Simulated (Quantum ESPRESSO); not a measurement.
Electric field gradients in K$_{2}$NaCl$_{3}$

```yaml
crystal:
  lattice:
    - [-2.20278, 2.20278, 9.16738]
    - [2.20278, -2.20278, 9.16738]
    - [2.20278, 2.20278, -9.16738]
  atoms:
    - { symbol: K, position: [0.33426, 0.33426, 0.00000] }
    - { symbol: K, position: [0.66574, 0.66574, 0.00000] }
    - { symbol: Na, position: [0.00000, 0.00000, 0.00000] }
    - { symbol: Cl, position: [0.84209, 0.84209, 0.00000] }
    - { symbol: Cl, position: [0.15791, 0.15791, 0.00000] }
    - { symbol: Cl, position: [0.50000, 0.50000, 0.00000] }
```
The geometry is a computed Materials Project entry, not a measured one. It is K2NaCl3 in I4/mmm; whether this form has been observed was not checked. Stability against distortions was not tested.

Principal values are ordered |Vxx| ≤ |Vyy| ≤ |Vzz|, η = (Vxx − Vyy)/Vzz, and C_Q = eQVzz/h is given by its size. Cores are frozen. Against all-electron runs on small test molecules, this scheme's |Vzz| missed by −3 to −9 % on Cl. Na had no test against all-electron runs. The structure is static (0 K, no zero-point motion).

Quadrupole moments taken as inputs (sizes, barn, from the tables of PySCF and pymatgen): ³⁹K 0.0585, ²³Na 0.104, ³⁵Cl 0.0817.

Question: What do the calculations give at each independent site (field gradients by PBE PAW (JTH datasets; density from pw.x of a modified build of Quantum ESPRESSO, gradients reconstructed from it by a script), 30 Ha, k-mesh 7×7×7 through Γ)?

Answer: 
```
site              site symmetry  Vzz (10²¹ V/m²)   η_Q       ∣C_Q∣ (MHz)
----------------  -------------  ---------------  ----  ----------------
K (atoms 1, 2)              4mm        under 0.2     –  under 0.27 (³⁹K)
Na (atom 3)               4/mmm            -0.46  0.00       1.16 (²³Na)
Cl1 (atoms 4, 5)            4mm             1.37  0.00       2.70 (³⁵Cl)
Cl2 (atom 6)              4/mmm            -2.28  0.00       4.50 (³⁵Cl)
```
